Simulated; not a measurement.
# Field gradients of SeO2 from run to run

Cell of run 1: an entry of the Crystallography Open Database (COD), taken as it stands.

Space group Pmc2_1 (No. 26); a = 5.0710, b = 4.4832, c = 14.9672 Å.

| site | Wyckoff | site symmetry | x | y | z |
| --- | --- | --- | --- | --- | --- |
| Se1 | 2b | m.. | 0.5000 | 0.0270 | 0.0000 |
| Se3 | 2b | m.. | 0.5000 | 0.5110 | 0.2492 |
| Se5 | 2a | m.. | 0.0000 | 0.1070 | 0.6894 |
| Se7 | 2a | m.. | 0.0000 | 0.3440 | 0.4369 |
| O9 | 2b | m.. | 0.5000 | 0.6170 | 0.4860 |
| O11 | 4c | 1 | 0.2540 | 0.6240 | 0.1760 |
| O15 | 2a | m.. | 0.0000 | 0.4760 | 0.3370 |
| O17 | 2a | m.. | 0.0000 | 0.0270 | 0.0900 |
| O19 | 4c | 1 | 0.2480 | 0.0610 | 0.4190 |
| O23 | 2b | m.. | 0.5000 | 0.1660 | 0.2250 |

One atom of each set is listed.

Relaxed positions (PBE, cell held):

Se1 (0.5000, 0.0392, 0.0036)
Se3 (0.5000, 0.5108, 0.2516)
Se5 (0.0000, 0.0982, 0.6906)
Se7 (0.0000, 0.3415, 0.4387)
O9 (0.5000, 0.5999, 0.4853)
O11 (0.2499, 0.6182, 0.1705)
O15 (0.0000, 0.4748, 0.3362)
O17 (0.0000, 0.0390, 0.0886)
O19 (0.2510, 0.0581, 0.4202)
O23 (0.5000, 0.1532, 0.2275)

All runs are DFT with the program (plane waves and PAW, scalar-relativistic unless spin–orbit coupling is named, Γ-centred meshes, Fermi–Dirac smearing where given) in this cell.

Run 1: PBE, atoms as given; 420 eV, 5×5×2 k-points, smearing 0.02 eV.
Run 2: PBE, atoms relaxed; 420 eV, 5×5×2 k-points, smearing 0.02 eV.
Run 3: r2SCAN, at the relaxed atoms; 500 eV, 5×5×2 k-points, smearing 0.02 eV.
Run 4: PBE, gradients read without the response of the cores, at the relaxed atoms; 420 eV, 5×5×2 k-points, smearing 0.02 eV.

```json
{"run": "1", "Se1 V_zz (η)": "-38.5 (0.24)", "Se3 V_zz (η)": "-41.6 (0.26)", "Se5 V_zz (η)": "-40.6 (0.23)", "Se7 V_zz (η)": "-38.6 (0.23)", "O11 V_zz (η)": "15.05 (0.60)"}
{"run": "2", "Se1 V_zz (η)": "?", "Se3 V_zz (η)": "?", "Se5 V_zz (η)": "?", "Se7 V_zz (η)": "?", "O11 V_zz (η)": "?"}
{"run": "3", "Se1 V_zz (η)": "-39.0 (0.24)", "Se3 V_zz (η)": "-39.1 (0.25)", "Se5 V_zz (η)": "-39.3 (0.23)", "Se7 V_zz (η)": "-38.7 (0.25)", "O11 V_zz (η)": "14.99 (0.99)"}
{"run": "4", "Se1 V_zz (η)": "-34.8 (0.23)", "Se3 V_zz (η)": "-35.0 (0.24)", "Se5 V_zz (η)": "-35.3 (0.23)", "Se7 V_zz (η)": "-34.7 (0.24)", "O11 V_zz (η)": "14.71 (0.96)"}
```

V_zz in 10²¹ V/m²; 5 of the 10 sets of like atoms are followed.

(1) Estimate the row of run 2.

## Answers

(1) Se1: -36.3 (0.24); Se3: -36.5 (0.25); Se5: -36.8 (0.23); Se7: -36.2 (0.25); O11: 14.34 (0.96). It lies nearest to run 4, from whose tensors on these sites it differs by 1.55 at most (largest principal value of the difference, on Se5). Taken one at a time, the positions of the atoms (as given or relaxed) move the tensors on these sites by up to 5.37 (largest principal value of the change, on Se3), the functional (r2SCAN with its higher cutoff) by 2.68 (Se1), the response of the cores by 1.55 (Se5).

The database entry as given showed forces above 3 eV/Å or a pressure above 30 GPa, though relaxing it moves no atom far. In runs 1, 3 the atoms aren't at the calculated equilibrium (largest force 3.6, 0.86 eV/Å). The cell isn't the equilibrium one in run 1 (calculated pressure 11 GPa), and the entry's cell may itself be off.

Timing: 4 timed runs behind this (inputs of 24 atoms) took 2.5 to 8.7 min of wall time each, on one thread of Arm Neoverse V2. Launch command: `dft run input.yaml --threads 1 --pin off --max-ram 3072MiB --backend cpu --events-out ev --progress --plain --runs-dir out`. The hosts were shared with other jobs. The program was a development build.
